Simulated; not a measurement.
A plane-wave DFT run (scalar-relativistic PAW potentials unless the input names others): input and command.

```yaml
crystal:
  lattice:
    - [-3.8945376482, 3.8945376482, 5.6938973157]
    - [3.8945376482, -3.8945376482, 5.6938973157]
    - [3.8945376482, 3.8945376482, -5.6938973157]
  atoms:
    - { symbol: Rb, position: [0.75, 0.25, 0.5] }
    - { symbol: Rb, position: [0.25, 0.75, 0.5] }
    - { symbol: Te, position: [0.0, 0.0, 0.0] }
    - { symbol: Br, position: [0.2871441732, 0.7967997762, 0.0839439494] }
    - { symbol: Br, position: [0.2409212058, 0.2409212058, 0.0] }
    - { symbol: Br, position: [0.7967997762, 0.7128558268, 0.509655603] }
    - { symbol: Br, position: [0.2032002238, 0.2871441732, 0.490344397] }
    - { symbol: Br, position: [0.7590787942, 0.7590787942, 0.0] }
    - { symbol: Br, position: [0.7128558268, 0.2032002238, 0.9160560506] }
basis:
  ecutwfc: 420
kpoints:
  mp_grid: { grid: [1, 1, 1] }
hamiltonian:
  xc: pbe
scf:
  occupations: { method: gaussian, width: 0.02 }
  max_iter: 75
output:
  forces: true
  eigenvalues: true
  stress: true
```

```bash
dft run input.yaml --threads 1 --pin off --max-ram 2560MiB --backend cpu --events-out ev --progress --plain --runs-dir out
```

Abridged log:
```
Basis set: ecut = 420 eV, 6695 PW (Γ), exchange–correlation on 108×108×108 points (8 copies of the dense FFT grid, shifted against one another)
Bands: 47, of which v1, the nominal top of the filled ones, is band 38 counted from 1 (37 counted from 0)
Symmetry: 8 space group operations
k-points: 1
SCF iter   1: F=—  HF=-30221.260583 eV  |F-HF|=—  |Δ(HF+E_count)|=         —  Δρ=4.38e-3  dr2=1.20e-1  ethr=1.77e-3  ⟨swp⟩=15.0  Hψ=265  notcnv=0
SCF iter   2: F=—  HF=-30221.233750 eV  |F-HF|=—  |Δ(HF+E_count)|=   2.68e-2  Δρ=1.91e-3  dr2=2.52e-2  ethr=1.58e-4  ⟨swp⟩=2.0  Hψ=90  notcnv=0  defer=5
SCF iter   3: F=—  HF=-30221.230679 eV  |F-HF|=—  |Δ(HF+E_count)|=   3.07e-3  Δρ=7.23e-4  dr2=4.15e-3  ethr=3.32e-5  ⟨swp⟩=3.0  Hψ=64  notcnv=0  defer=1
automatic band count: iteration 3 solves 43 bands in place of 47: the levels show a gap, and the empty bands left out lie too high to hold charge; the band table lists the bands solved (type scf.n_extra_bands for more)
SCF iter   4: F=—  HF=-30221.231060 eV  |F-HF|=—  |Δ(HF+E_count)|=   3.81e-4  Δρ=2.46e-4  dr2=3.91e-4  ethr=5.46e-6  ⟨swp⟩=2.0  Hψ=61  notcnv=0  defer=1
SCF iter   5: F=—  HF=-30221.231332 eV  |F-HF|=—  |Δ(HF+E_count)|=   2.72e-4  Δρ=6.56e-5  dr2=2.69e-5  ethr=5.14e-7  ⟨swp⟩=2.0  Hψ=71  notcnv=0  defer=1
SCF iter   6: F=—  HF=-30221.231384 eV  |F-HF|=—  |Δ(HF+E_count)|=   5.17e-5  Δρ=2.09e-5  dr2=3.57e-6  ethr=3.54e-8  ⟨swp⟩=2.0  Hψ=75  notcnv=0  defer=1
SCF iter   7: F=—  HF=-30221.231386 eV  |F-HF|=—  |Δ(HF+E_count)|=   1.87e-6  Δρ=6.03e-6  dr2=1.97e-7  ethr=4.70e-9  ⟨swp⟩=3.0  Hψ=79  notcnv=0  defer=1
SCF iter   8: F=-30221.231386 eV  HF=-30221.231386 eV  |F-HF|=1.03e-8  |Δ(HF+E_count)|=   2.49e-7  Δρ=1.67e-6  dr2=1.93e-8  ethr=1.32e-10  ⟨swp⟩=10.0  Hψ=196  notcnv=0
SCF 1 converged in 8 iterations: F = -30221.231386 eV  dr2 = 1.93e-8
SCF converged after 8 iterations
Free energy (F): -30221.231386 eV
Harris-Foulkes:  -30221.231386 eV  (|F-HF|=1.03e-8)
Internal energy: -30221.231386 eV  (E = F + TS)
E sigma→0 (E₀):  -30221.231386 eV
Fermi energy:    3.171279 eV
--- Forces (eV/Å), atoms counted from 1 ---
  atom   1  Rb     0.00000000     0.00000000     0.00000000
  atom   2  Rb     0.00000000     0.00000000     0.00000000
  atom   3  Te     0.00000000     0.00000000     0.00000000
  atom   4  Br     0.45082650     0.04710748     0.00000000
  atom   5  Br     0.00000000     0.00000000    -0.36751860
  atom   6  Br    -0.04710748     0.45082650     0.00000000
  atom   7  Br     0.04710748    -0.45082650     0.00000000
  atom   8  Br     0.00000000     0.00000000     0.36751860
  atom   9  Br    -0.45082650    -0.04710748     0.00000000
--- Stress (GPa, compression-positive) ---
        2.589600       0.000000       0.000000
        0.000000       2.589600       0.000000
        0.000000       0.000000       2.022155
  P = ⅓ Tr σ = 2.4005 GPa (24.005 kbar)
```

Problem. Find the fault.

Solution. The fault is one k-point for a small cell (kpoints.mp_grid.grid: [6, 6, 6] → [1, 1, 1], the first being the value of the sound run). Setting it back cures it. The run converged all the same, with an energy at zero smearing 230 meV/atom above the reference's, pressure 2.40 GPa, largest force 0.453 eV/Å, gap on the mesh 2.84 eV, so convergence alone doesn't show that an input is right. A reference run on usual settings, whose relaxation ended at this geometry, converged, and the end of its own relaxation has pressure 0.00 GPa, largest force 0.001 eV/Å, gap on the mesh 2.22 eV.

It took 2.2 s on 1 thread of Arm Neoverse V1, with other jobs on the host, peak memory 0.41 GiB.